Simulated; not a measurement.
Property card for two-dimensional Sn

Sn:
```
CELL_PARAMETERS angstrom
      2.92696     0.00000     0.00000
      0.00000     2.92696     0.00000
      0.00000     0.00000    26.00000
ATOMIC_POSITIONS crystal
  Sn 0.00000 0.00000 0.50000
```
Free-standing layer in the xy plane with vacuum along z and no interaction between images.

Method: r²SCAN+D4 in a plane-wave PAW code. Lattice and atoms are relaxed at this level; other levels are named.

Structure:

* **In-plane lattice**: a = 2.927 Å
* **Distance between the outermost nuclei**: 0.00 Å

Electronic structure:

* **Electronic character**: metallic
* **Work function**: 4.43 eV
* **Gap with spin–orbit coupling**: none

Space group P4/mmm (flat square-type). The layer was typed in or built on a layer type; whether it exists free-standing was not checked. It is flat by the symmetry kept. The cell was relaxed with r²SCAN+D4 under the symmetry of its start; whether a distortion lowers the energy is not shown. The pairwise dispersion correction was not fitted to metals. Scalar-relativistic: spin–orbit coupling is off unless named, which matters more the heavier the elements.

Potentials: the later of the program's two PAW sets.
